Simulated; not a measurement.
Li₂HfN₂:
```
Li2HfN2
1.0
    3.24405     0.00000     0.00000
   -1.62203     2.80943     0.00000
    0.00000     0.00000     5.42318
Li Hf N
2 1 2
Direct
  0.66667   0.33333   0.38340
  0.33333   0.66667   0.61660
  0.00000   0.00000   0.00000
  0.66667   0.33333   0.77843
  0.33333   0.66667   0.22157
```

Relaxed with r²SCAN.

Give charges and volumes of the independent atoms from Bader basins, with the unnamed program at the r²SCAN level (PAW).



```tsv
atom	Bader charge (e)	Bader volume (Å³)
Li1	+0.85	2.9
Hf3	+2.36	10.5
N4	-2.03	16.5
```

Space group P-3m1. The first step of the workflow began from a Materials Project structure, measured or hypothetical; the Crystallography Open Database copy checked does not list it. Its standing as an ambient phase is unchecked. The r²SCAN relaxation kept the symmetry of its start; whether a distortion lowers the energy is not shown. No spin polarisation was allowed. Spin–orbit coupling is left out wherever it is not named.

Potentials: the later of the program's two PAW sets.
